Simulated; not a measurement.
A starting guess for ReW:

```yaml
crystal:
  lattice:
    - [2.82067, 0.00000, 0.00000]
    - [0.00000, 2.82067, 0.00000]
    - [0.00000, 0.00000, 3.69710]
  atoms:
    - { symbol: W, position: [0.50000, 0.50000, 0.50000] }
    - { symbol: Re, position: [0.00000, 0.00000, 0.00000] }
```

Q: What pressure does PBE in a plane-wave PAW code find here?

A: 23.8 GPa.

Q: Cell and atoms are relaxed under the start's symmetry. What changes?

A: The volume grows by 6.6 % and the energy changes by -72 meV/atom; space group P4/mmm. Structure at the end of this first relaxation, on a 12×12×9 k-mesh:
```yaml
crystal:
  lattice:
    - [2.83143, 0.00000, 0.00000]
    - [0.00000, 2.83143, 0.00000]
    - [0.00000, 0.00000, 3.90943]
  atoms:
    - { symbol: W, position: [0.50000, 0.50000, 0.50000] }
    - { symbol: Re, position: [0.00000, 0.00000, 0.00000] }
```

A made-up cell: these elements were put on the sites of a structure type; neither database checked (COD, Materials Project) lists it. Whether it is the stable phase at ambient conditions was not checked. The PBE relaxation kept the symmetry of its start; its stability against distortions is not shown here. The run is not spin-polarised. Scalar-relativistic: spin–orbit coupling is off unless named, which matters more the heavier the elements.

Potentials: the earlier of the program's two PAW sets.
